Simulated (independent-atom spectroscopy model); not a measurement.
Simulated ion backscattering from a thin film (Rutherford cross sections with L'Ecuyer screening, mean atomic weights, no energy loss or resonances); ideal resolution, and atoms about as light as the ion give no peak. Conditions: 0.3 MeV ¹H ions, scattering angle 170°.

Problem. Which composition gives this spectrum?

| energy (keV) | relative intensity |
| --- | --- |
| 254.5 | 4.6 |
| 280.2 | 98.7 |
| 291.5 | 100.0 |

In this model the signal per atom, relative to the largest, is 0.0456 for the peak at 254.5, 0.247 for the peak at 280.2, 1.00 for the peak at 291.5.

A. La₂MgNi₉
B. LaMg₂Ni
C. LaMgNi₄
D. La₂MgNi₂

Solution. C. Assignments: 254.5 Mg, 280.2 Ni, 291.5 La. Intensity over signal per atom gives Mg 4.6/0.0456 ≈ 100, Ni 98.7/0.247 ≈ 400, La 100.0/1.00 ≈ 100, in the ratio 1 : 4 : 1.
